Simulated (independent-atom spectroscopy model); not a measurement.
Simulated: refractive index n = 1 − δ + i β from Henke atomic scattering factors, independent atoms; the tables cover 30 eV to 30 keV.

The intended calculation: AlCr₄GaC₂, density 6.131 g/cm³, photon energy 22162.9 eV.

Question: This was typed. What does the program do?

```yaml
formula: Al2CrGa4C
density: 6.131   # g/cm3
photon_energy: 22162.9   # eV
```

Answer: It runs and returns δ = 2.373e-06, β = 6.233e-08. The atom counts were typed in reverse order, Al₂CrGa₄C for AlCr₄GaC₂. The sound input gives δ = 2.418e-06 and β = 4.244e-08.
